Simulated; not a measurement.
Values for one crystal, relaxed and computed with DFT-PBEsol with PAW potentials; other levels are named.

| Item | Result |
|---|---|
| Volume per atom | 19.23 Å³ |
| Band gap | 5.73 eV (direct) |
| Hole effective mass with spin–orbit coupling | 0.93, 0.93, 5.5 mₑ (principal values) |
| Pressure derivative B′ | 5.2 |
| Hole effective mass, band 2 of 2 at the edge | 0.62 along x, 5.8 along z (mₑ) |
| Gap with spin–orbit coupling | 5.68 eV |
| Electron effective mass | 0.46, 0.46, 0.86 mₑ (principal values) |

Problem. Which of these materials gives this?
A) CdF2, fluorite
B) AgBr, rock salt
C) Al2ZnSe4, I-4 (Al on 2d, Al on 2b, Zn on 2a, Se on 8g)
D) SrClF, P4/nmm (Sr on 2c, Cl on 2c, F on 2a)

Solution. D, SrClF, P4/nmm (Sr on 2c, Cl on 2c, F on 2a)

The first step of the workflow began from a Materials Project structure, measured or hypothetical; the Crystallography Open Database files this formula in space group No. 129, but the cells were not matched. Whether it is the stable phase at ambient conditions was not checked. The cell was relaxed with PBEsol under the symmetry of its start; its stability against distortions is not shown here. Scalar-relativistic: spin–orbit coupling is off unless named, which matters more the heavier the elements.

Potentials: the later of the program's two PAW sets.
